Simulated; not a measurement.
The following input was run with an electronic-structure code.

```yaml
crystal:
  lattice:
    - [6.1960828391, 0.0, 0.0]
    - [0.0, 6.1960828391, 0.0]
    - [0.0, 0.0, 5.8367577049]
  atoms:
    - { symbol: Sr, position: [0.0, 0.5, 0.4858313034] }
    - { symbol: Sr, position: [0.5, 0.0, 0.5141686966] }
    - { symbol: Sr, position: [0.5, 0.5, 0.0] }
    - { symbol: Ca, position: [0.0, 0.0, 0.0] }
basis:
  ecutwfc: 420
kpoints:
  mp_grid: { grid: [6, 6, 6] }
hamiltonian:
  xc: pbesol
scf:
  occupations: { method: gaussian, width: 0.1 }
output:
  forces: true
  stress: true
  eigenvalues: true
```

It can be run as
```bash
dft run input.yaml --threads 1 --pin off --backend cpu --events-out ev --progress --plain --runs-dir out  # memory cap (--max-ram) not shown
```

All numbers below come from DFT PBEsol, scalar-relativistic, plane waves, PAW.

Abridged output:

```
Pseudopotentials: kind: paw
Pseudopotential: Sr, paw, valence charge 10, recommended cutoff 420 eV (normal)
Pseudopotential: Ca, paw, valence charge 10, recommended cutoff 420 eV (normal)
Functional definition: PBEsol
Crystal: 4 atoms, lattice volume = 224.082 Å³
Basis set: ecut = 420 eV, 4383 PW (Γ), exchange–correlation on 90×90×80 points (8 copies of the dense FFT grid, shifted against one another)
Bands: 24, of which v1, the nominal top of the filled ones, is band 20 counted from 1 (19 counted from 0)
Symmetry: 8 space group operations
Space group: P-4m2 (ITA 115), of the structure as read, at distance tolerance 6.1e-5 Å
k-points: 40 of 216 (time reversal used)
Initial density: superposition of atomic densities (neutral atoms: chi_scale 0, normalization atom), corrected by the library's trained network
Initial wavefunctions: pseudopotential atomic-orbital guess
Functional: x = pbesol(κ = 0.804, μ = 0.12345679), c = pbesol(β = 0.046)
SCF iter   1: F=—  HF=-12270.181113 eV  |F-HF|=—  |Δ(HF+E_count)|=         —  Δρ=1.59e-3  dr2=1.23e-2  ethr=1.77e-3  ⟨swp⟩=9.9  Hψ=12004  notcnv=0
automatic band count: the SCF goes on with 28 bands, as 24 were too few: the levels above may hold too much charge
SCF iter   2: F=—  HF=-12270.181894 eV  |F-HF|=—  |Δ(HF+E_count)|=   7.81e-4  Δρ=8.18e-4  dr2=4.71e-3  ethr=3.06e-5  ⟨swp⟩=3.1  Hψ=2392  notcnv=0  defer=5
SCF iter   3: F=—  HF=-12270.180886 eV  |F-HF|=—  |Δ(HF+E_count)|=   1.01e-3  Δρ=1.76e-4  dr2=9.66e-5  ethr=1.18e-5  ⟨swp⟩=2.0  Hψ=1268  notcnv=0  defer=5
SCF iter   4: F=—  HF=-12270.180764 eV  |F-HF|=—  |Δ(HF+E_count)|=   1.22e-4  Δρ=6.85e-5  dr2=2.31e-5  ethr=2.42e-7  ⟨swp⟩=2.0  Hψ=1887  notcnv=0  defer=32
SCF iter   5: F=—  HF=-12270.180759 eV  |F-HF|=—  |Δ(HF+E_count)|=   4.73e-6  Δρ=2.28e-5  dr2=3.00e-6  ethr=5.77e-8  ⟨swp⟩=2.2  Hψ=1744  notcnv=0  defer=43
SCF iter   6: F=—  HF=-12270.180759 eV  |F-HF|=—  |Δ(HF+E_count)|=   5.07e-7  Δρ=6.85e-6  dr2=1.63e-7  ethr=7.51e-9  ⟨swp⟩=1.9  Hψ=1173  notcnv=0  defer=49
SCF iter   7: F=-12270.180759 eV  HF=-12270.180759 eV  |F-HF|=5.60e-10  |Δ(HF+E_count)|=   3.86e-8  Δρ=8.31e-7  dr2=1.65e-9  ethr=2.50e-10  ⟨swp⟩=12.4  Hψ=6091  notcnv=0
SCF 1 converged in 7 iterations: F = -12270.180759 eV  dr2 = 1.65e-9
SCF converged after 7 iterations
Free energy (F): -12270.180759 eV
Harris-Foulkes:  -12270.180759 eV  (|F-HF|=5.60e-10)
Internal energy: -12270.148132 eV  (E = F + TS)
E sigma→0 (E₀):  -12270.164446 eV
Entropy (-TS):   -0.032627 eV (-8.157 meV/atom)
Fermi energy:    4.423344 eV
--- Per-component energies (eV) ---
  E_band       = -611.843590
  E_kinetic    = 996.141610
  E_local      = -3264.977987  (includes V_loc(G=0)·N_el)
  E_nonlocal   = 677.124851
  E_hartree    = 905.656450
  E_xc         = -640.859152
  E_vxc        = -641.562323  (∫ρ·V_xc dr)
  E_paw        = -8770.297915  (= ΣΔE_a)
  E_vpaw       = -189.882316  (= ΣTr[D̂ρ^β])
  E_aug_tail   = -0.000010  (compensation charges beyond the density's cutoff)
  E_ewald      = -2173.457816
  E_core_change = 0.521837  (= ΣΔE_core)
  E_smearing   = -0.032627  (= −TS)
--- Forces (eV/Å), atoms counted from 1 ---
  atom   1  Sr     0.00000000     0.00000000     0.14143320
  atom   2  Sr     0.00000000     0.00000000    -0.14143320
  atom   3  Sr     0.00000000     0.00000000     0.00000000
  atom   4  Ca     0.00000000     0.00000000     0.00000000
--- Stress (GPa, compression-positive) ---
       -1.497026       0.000000       0.000000
        0.000000      -1.497026       0.000000
        0.000000       0.000000      -1.305267
  P = ⅓ Tr σ = -1.4331 GPa (-14.331 kbar)
--- Band table (eV; the first three rows and the last of 40) ---
  k-point 0: bands = ["-37.9920", "-32.1501", "-32.1378", "-32.1361", "-19.0341", "-19.0322", "-19.0322", "-14.1984", "-14.1984", "-14.1961", "-14.1186", "-14.1161", "-14.1161", "-14.0736", "-14.0736", "-14.0716", "0.8260", "3.7322", "3.9253", "4.0720", "4.7987", "4.9398", "4.9398", "5.1463", "5.1463", "5.6329", "6.5358", "6.5358"]
  k-point 1: bands = ["-37.9920", "-32.1492", "-32.1380", "-32.1368", "-19.0342", "-19.0321", "-19.0321", "-14.1924", "-14.1924", "-14.1888", "-14.1193", "-14.1175", "-14.1175", "-14.0808", "-14.0784", "-14.0784", "0.9785", "3.6789", "3.9337", "4.0694", "4.8922", "4.9204", "4.9204", "5.1256", "5.1256", "5.7153", "6.5858", "6.5858"]
  k-point 2: bands = ["-37.9920", "-32.1467", "-32.1398", "-32.1374", "-19.0344", "-19.0321", "-19.0321", "-14.1773", "-14.1773", "-14.1681", "-14.1229", "-14.1229", "-14.1213", "-14.1047", "-14.0883", "-14.0883", "1.4216", "2.9404", "4.2568", "4.4378", "4.8826", "4.8826", "5.0860", "5.0860", "5.1654", "6.0579", "6.1152", "6.7404"]
  k-point 39: bands = ["-37.9920", "-32.1419", "-32.1410", "-32.1410", "-19.0347", "-19.0323", "-19.0323", "-14.2426", "-14.1871", "-14.1871", "-14.1684", "-14.0925", "-14.0832", "-14.0723", "-14.0709", "-14.0709", "3.1593", "3.4358", "3.4396", "3.4396", "4.3342", "4.3512", "4.3512", "4.5144", "6.2140", "6.3231", "6.3231", "6.4436"]
```

Self-consistency was reached.

Run time: the PBEsol single point behind this (4 atoms in its input) took 27 s on one thread (processor not recorded). The program was a development build.
